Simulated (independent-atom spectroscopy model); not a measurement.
## X-ray reflectivity of ZnSe / Al₂O₃

Calculated: specular X-ray reflectivity by Parratt recursion with Névot-Croce roughness and Henke factors; no beam divergence or background; θ is the grazing angle of incidence, not 2θ. Photon energy 6930.3 eV; layers from the top.

```
layer  density (g/cm³)  thickness (nm)  roughness of its top (nm)
 ZnSe             5.05            36.9                       0.64
Al₂O₃             3.95       substrate                       0.92
```

```
θ (°)  log₁₀ R
 0.08    -0.01
 0.11    -0.01
 0.14    -0.02
 0.17    -0.02
  0.2    -0.02
 0.23    -0.03
 0.26    -0.04
 0.29    -0.05
 0.32    -0.08
 0.35    -0.20
 0.38    -0.80
 0.41    -0.92
 0.44    -1.29
 0.47    -1.44
  0.5    -1.51
 0.53    -1.77
 0.56    -1.94
 0.59    -1.94
 0.62    -2.06
 0.65    -2.28
 0.68    -2.36
 0.71    -2.36
 0.74    -2.47
 0.77    -2.66
  0.8    -2.74
 0.83    -2.73
 0.86    -2.81
 0.89    -2.98
 0.92    -3.07
 0.95    -3.06
 0.98    -3.10
 1.01    -3.25
 1.04    -3.37
 1.07    -3.38
  1.1    -3.39
 1.13    -3.49
 1.16    -3.63
 1.19    -3.67
 1.22    -3.67
 1.25    -3.73
 1.28    -3.86
 1.31    -3.95
 1.34    -3.95
 1.37    -3.97
  1.4    -4.07
 1.43    -4.19
 1.46    -4.22
 1.49    -4.23
 1.52    -4.29
 1.55    -4.40
```

The reflectivity stays below one half from 0.38° on. Away from its ends the grid shows no minima deeper than 0.02 in log₁₀ R, and log₁₀ R is -4.4 at 1.55°.
